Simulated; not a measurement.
## Does relaxation matter for the field gradients of RbSb₄F₁₃?

Start: an entry of the Crystallography Open Database (COD), taken as it stands.

Space group I4/m (No. 87); a = 9.6350, c = 6.5630 Å.

| site | Wyckoff | site symmetry | x | y | z |
| --- | --- | --- | --- | --- | --- |
| Rb | 2b | 4/m.. | 0.0000 | 0.0000 | 0.5000 |
| Sb | 8h | m.. | 0.2980 | 0.9806 | 0.0000 |
| F6 | 2a | 4/m.. | 0.0000 | 0.0000 | 0.0000 |
| F7 | 8h | m.. | 0.3470 | 0.9030 | 0.5000 |
| F11 | 16i | 1 | 0.0970 | 0.7920 | 0.7640 |

One atom of each set is listed; the run and its k-mesh use a cell of 18 atoms with edges of 7.56, 7.56, 7.56 Å.

All values are calculated (DFT, PBE, plane waves and PAW, scalar-relativistic, 420 eV cutoff, Γ-centred 5×5×5 k-points, Fermi–Dirac smearing 0.02 eV), not measured.

The largest force at the start is 3.8 eV/Å. Relaxing the ions at fixed cell moves them by 0.446 Å at most (atom 8, F) and 0.265 Å rms. End positions:

Rb (0.0000, 0.0000, 0.5000)
Sb (0.2771, 0.9937, 0.0000)
F6 (0.0000, 0.0000, 0.0000)
F7 (0.3766, 0.9386, 0.5000)
F11 (0.1126, 0.7918, 0.7780)

```json
{"site": "Rb", "moved (Å)": "0.000", "first shell before": "14 F at 2.81–3.47 Å", "first shell after": "14 F at 2.92–3.68 Å", "V_zz before (10²¹ V/m²)": "-3.77", "η before": "0.00"}
{"site": "Sb", "moved (Å)": "0.237", "first shell before": "3 F at 1.94–2.10 Å", "first shell after": "3 F at 1.97–2.00 Å", "V_zz before (10²¹ V/m²)": "-32.9", "η before": "0.10"}
{"site": "F6", "moved (Å)": "0.000", "first shell before": "4 Sb at 2.88 Å, 2 Rb at 3.28 Å", "first shell after": "4 Sb at 2.67 Å; also 2 Rb at 3.28 Å", "V_zz before (10²¹ V/m²)": "-9.36", "η before": "0.00"}
{"site": "F7", "moved (Å)": "0.446", "first shell before": "1 Sb at 1.94 Å", "first shell after": "1 Sb at 2.00 Å", "V_zz before (10²¹ V/m²)": "10.42", "η before": "0.02"}
{"site": "F11", "moved (Å)": "0.176", "first shell before": "1 Sb at 2.10 Å", "first shell after": "1 Sb at 1.97 Å", "V_zz before (10²¹ V/m²)": "13.50", "η before": "0.33"}
```

Problem. What are V_zz and η after the relaxation?

Solution. 

| site | V_zz after | η after | change of V_zz |
| --- | --- | --- | --- |
| Rb | -2.19 | 0.00 | +1.58 |
| Sb | -31.7 | 0.15 | +1.16 |
| F6 | -7.58 | 0.00 | +1.78 |
| F7 | 10.60 | 0.23 | +0.18 |
| F11 | 11.69 | 0.26 | -1.81 |

The largest change of V_zz is on F11, from 13.50 to 11.69. The whole tensor moves most on F7, by 9.04 along its most changed direction. In per cent, |V_zz| changes by -42 on Rb, -4 on Sb, -19 to +2 on F (all sites that start above 0.5). Where |V_zz| stays above 0.1, η moves most on F7, from 0.02 to 0.23. Forces this large mark an entry whose positions are poorly determined or wrongly transcribed.

Without spin–orbit coupling (the program notes it for Rb and Sb) the gradients can shift by some per cent, and by up to a factor of two, as the program warns. With these PAW files V_zz is typically within 2 to 3 % of all-electron values, but misses above 10 % occur on Sb.
Before: At this cell the principal stresses reach 5 GPa in size with PBE, which can matter for small gradients. The database positions are far from the calculated equilibrium, so these values describe the entry as written and may be far from the real compound's.
After: The database positions were far from equilibrium, so the relaxed structure may not be the compound's real one.

Of two timed runs behind this (inputs of 18 atoms), the shorter took 31 s of wall time and the longer 1.9 min, on one thread of Intel Xeon 6975P-C (Granite Rapids). Launch command: `dft run input.yaml --threads 1 --pin off --max-ram 3072MiB --backend cpu --events-out ev --progress --plain --runs-dir out`. The hosts were shared with other jobs. The program was a development build.
